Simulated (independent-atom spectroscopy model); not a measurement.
**Angle-resolved photoemission from 4.5 nm La on MgO**

Simulated: angle-resolved photoelectron peak ratio of a uniform film on a substrate, with effective attenuation lengths from TPP-2M inelastic mean free paths (nominal band gaps) corrected for elastic scattering by the single-scattering albedo, Dirac-Hartree-Slater cross sections, magic-angle geometry in the dipole approximation. Angles are from the surface normal. Film La (5.53 g/cm³) on MgO (3.58 g/cm³), photon energy 1253.6 eV, peaks La 3d5/2 (film) and O 1s (substrate).

Attenuation lengths: 0.891 nm for the film peak in the film, 1.33 nm for the substrate peak in the film and 1.59 nm in the substrate.

The ratio is R = R∞·[1 − exp(−d/(L_f cos θ))]/exp(−d/(L_s cos θ)), with L_f and L_s the first two lengths and R∞ = 2.306 the ratio of the bulk signals, which holds the third.

```tsv
emission angle (°)	film/substrate ratio
0	67.4
10	71.0
20	83.9
30	114
40	190
45	275
```
